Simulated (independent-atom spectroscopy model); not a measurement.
**X-ray reflectivity of TiSi₂ / Al₂O₃**

Model calculation of the specular X-ray reflectivity by Parratt recursion with Névot-Croce roughness and Henke factors; no beam divergence or background; θ is the grazing angle of incidence, not 2θ. Photon energy 10000 eV; layers from the top.

| layer | density (g/cm³) | thickness (nm) | roughness of its top (nm) |
| --- | --- | --- | --- |
| TiSi₂ | 3.42 | 4.1 | 0.9 |
| Al₂O₃ | 3.95 | substrate | 0.17 |

| θ (°) | log₁₀ R |
| --- | --- |
| 0.1 | -0.01 |
| 0.15 | -0.02 |
| 0.2 | -0.03 |
| 0.25 | -0.84 |
| 0.3 | -1.58 |
| 0.35 | -2.09 |
| 0.4 | -2.51 |
| 0.45 | -2.84 |
| 0.5 | -3.08 |
| 0.55 | -3.26 |
| 0.6 | -3.40 |
| 0.65 | -3.51 |
| 0.7 | -3.63 |
| 0.75 | -3.75 |
| 0.8 | -3.89 |
| 0.85 | -4.04 |
| 0.9 | -4.22 |
| 0.95 | -4.42 |
| 1 | -4.64 |
| 1.05 | -4.91 |
| 1.1 | -5.22 |
| 1.15 | -5.60 |
| 1.2 | -6.10 |
| 1.25 | -6.83 |
| 1.3 | -7.09 |
| 1.35 | -6.60 |
| 1.4 | -6.33 |
| 1.45 | -6.20 |
| 1.5 | -6.14 |
| 1.55 | -6.14 |
| 1.6 | -6.17 |
| 1.65 | -6.23 |
| 1.7 | -6.30 |
| 1.75 | -6.38 |
| 1.8 | -6.47 |
| 1.85 | -6.56 |
| 1.9 | -6.64 |
| 1.95 | -6.72 |
| 2 | -6.78 |
| 2.05 | -6.84 |
| 2.1 | -6.89 |
| 2.15 | -6.93 |
| 2.2 | -6.98 |
| 2.25 | -7.02 |
| 2.3 | -7.06 |
| 2.35 | -7.11 |
| 2.4 | -7.15 |
| 2.45 | -7.20 |
| 2.5 | -7.24 |
| 2.55 | -7.29 |

The reflectivity stays below one half from 0.25° on. Away from its ends the grid shows 1 minimum deeper than 0.02 in log₁₀ R, and log₁₀ R is -7.3 at 2.55°.
